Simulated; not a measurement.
SrBrF:
```xyz
6
Lattice="4.2176 0.0000 0.0000 0.0000 4.2176 0.0000 0.0000 0.0000 7.4082" Properties=species:S:1:pos:R:3 pbc="T T T"
Sr     0.0000     2.1088     6.0480
Sr     2.1088     0.0000     1.3601
Br     2.1088     0.0000     4.8156
Br     0.0000     2.1088     2.5926
F      2.1088     2.1088     0.0000
F      0.0000     0.0000     0.0000
```

Relaxed with r²SCAN. Special points in fractions of this cell's reciprocal vectors: Γ (0.000, 0.000, 0.000); X (0.000, 0.500, 0.000); M (0.500, 0.500, 0.000); Z (0.000, 0.000, 0.500); R (0.000, 0.500, 0.500); A (0.500, 0.500, 0.500).

Task: List the band energies nearest the valence-band maximum at these points for DFT-r²SCAN with PAW potentials.

Result: In eV from the valence-band maximum; about four levels below and three above (degenerate sets whole), none deeper than 8.9 eV; points with the same levels are listed once.

| k | below | above |
|---|---|---|
| Γ | -0.92 -0.92 -0.07 0.00 0.00 | 5.85 6.02 6.68 |
| X | -0.58 -0.58 -0.30 -0.30 | 6.86 6.86 7.37 7.37 |
| M | -0.75 -0.75 -0.60 -0.60 | 7.28 7.28 8.37 8.37 |
| Z | -0.86 -0.86 -0.59 -0.04 -0.04 | 6.46 6.62 7.19 |
| R | -0.56 -0.56 -0.18 -0.18 | 6.98 6.98 8.02 8.02 |
| A | -0.70 -0.70 -0.67 -0.67 | 8.05 8.05 8.39 8.39 |

Space group P4/nmm. The first step of the workflow began from a Materials Project structure, measured or hypothetical; the Crystallography Open Database copy checked does not list it. Whether it is the stable phase at ambient conditions was not checked. The r²SCAN relaxation kept the symmetry of its start; whether a distortion lowers the energy is not shown. Spin–orbit coupling is left out wherever it is not named.

Potentials: the later of the program's two PAW sets.
